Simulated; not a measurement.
Ti₂NTe₂:
```xyz
5
Lattice="3.3132 0.0000 0.0000 -1.6566 2.8693 0.0000 0.0000 0.0000 39.0000" Properties=species:S:1:pos:R:3 pbc="T T F"
Te     0.0000     1.9129    16.3992
Ti     1.6566     0.9564    18.4789
N      0.0000     0.0000    19.5000
Ti     0.0000     1.9129    20.5211
Te     1.6566     0.9564    22.6008
```
Free-standing layer in the xy plane with vacuum along z and no interaction between images.

Relaxed with PBE. Special points in fractions of this cell's reciprocal vectors: Γ (0.000, 0.000, 0.000); M (0.500, 0.000, 0.000); K (0.333, 0.333, 0.000).

### Question
List the band energies nearest the Fermi level at these points for PBE (plane waves, PAW).

### Answer
In eV from the Fermi level; about four levels below and three above (degenerate sets whole), none deeper than 8.9 eV; points with the same levels are listed once.

```
k                          below           above
-  -----------------------------  --------------
Γ        -4.17 -3.09 -0.25 -0.25  0.61 0.61 0.91
M        -2.34 -1.48 -0.42 -0.25  1.43 1.54 1.77
K  -4.14 -4.14 -3.46 -2.39 -2.39  0.22 0.55 0.55
```

Space group P-3m1 (M2XT2 MXene (fcc sites)-type). The layer was typed in or built on a layer type; whether it exists free-standing was not checked. The PBE relaxation kept the symmetry of its start; whether a distortion lowers the energy is not shown. The workflow began spin-polarised and lost its moments. Spin–orbit coupling is left out wherever it is not named.

Potentials: the later of the program's two PAW sets.
